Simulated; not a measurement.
C in space group P6_3/mmc (No. 194; C on 4f, C on 4f, C on 4e) at seven volumes, DFT-r²SCAN with PAW potentials, shape and atoms relaxed at each. One row is withheld.

| V (Å³/atom) | P (GPa) | gap on the k-mesh (eV) |
|---|---|---|
| 5.137 | 50.49 | 4.92 |
| 5.306 | ? | ? |
| 5.475 | 14.53 | 4.75 |
| 5.645 | 0.01 | 4.67 |
| 5.814 | -12.62 | 4.59 |
| 5.983 | -23.59 | 4.52 |
| 6.153 | -33.13 | 4.44 |

**Question.** Fit the shown pressures and predict the withheld one.

**Answer.** P = (3/2)B₀(x^(7/2) − x^(5/2))[1 + (3/4)(B′ − 4)(x − 1)] with x = (V₀/V)^(2/3). Least squares on the six rows gives V₀ = 5.645 Å³/atom, B₀ = 451 GPa, B′ = 3.68. At V = 5.306, x = 1.0422 and P = 31.30 GPa. The run itself gave 31.25 GPa.

**Question.** Do the same for the gap.

**Answer.** A parabola in y = ln(V/V₀) gives E_g = 4.67 + (-2.6)y + (0)y² eV; at y = -0.0619 that is 4.83 eV. The run gave 4.83 eV.

The first step of the workflow began from a Materials Project structure, measured or hypothetical. It is the 6H polytype of diamond, with every atom bonded to four others, and neither graphite nor lonsdaleite, which share its space group. The r²SCAN relaxation kept the symmetry of its start; phonons on a q-mesh show no instability.

Potentials: the later of the program's two PAW sets.
